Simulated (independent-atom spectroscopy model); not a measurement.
**X-ray reflectivity of Al₂O₃ / Si**

Calculated: specular X-ray reflectivity by Parratt recursion with Névot-Croce roughness and Henke factors; no beam divergence or background; θ is the grazing angle of incidence, not 2θ. Photon energy 8047.8 eV; layers from the top.

```csv
layer,density (g/cm³),thickness (nm),roughness of its top (nm)
Al₂O₃,3.89,3.74,0.47
Si,2.33,substrate,0.28
```

(θ (°), log₁₀ R): (0.100, -0.01), (0.150, -0.01), (0.200, -0.02), (0.250, -0.60), (0.300, -0.99), (0.350, -1.25), (0.400, -1.46), (0.450, -1.65), (0.500, -1.82), (0.550, -1.99), (0.600, -2.15), (0.650, -2.31), (0.700, -2.47), (0.750, -2.63), (0.800, -2.81), (0.850, -2.99), (0.900, -3.18), (0.950, -3.39), (1.000, -3.61), (1.050, -3.84), (1.100, -4.09), (1.150, -4.33), (1.200, -4.52), (1.250, -4.59), (1.300, -4.57), (1.350, -4.52), (1.400, -4.46), (1.450, -4.41), (1.500, -4.39), (1.550, -4.39), (1.600, -4.40), (1.650, -4.43), (1.700, -4.47), (1.750, -4.53), (1.800, -4.60), (1.850, -4.68), (1.900, -4.78), (1.950, -4.90), (2.000, -5.03), (2.050, -5.19)

The reflectivity stays below one half from 0.25° on. Away from its ends the grid shows 1 minimum deeper than 0.02 in log₁₀ R, and log₁₀ R is -5.2 at 2.05°.
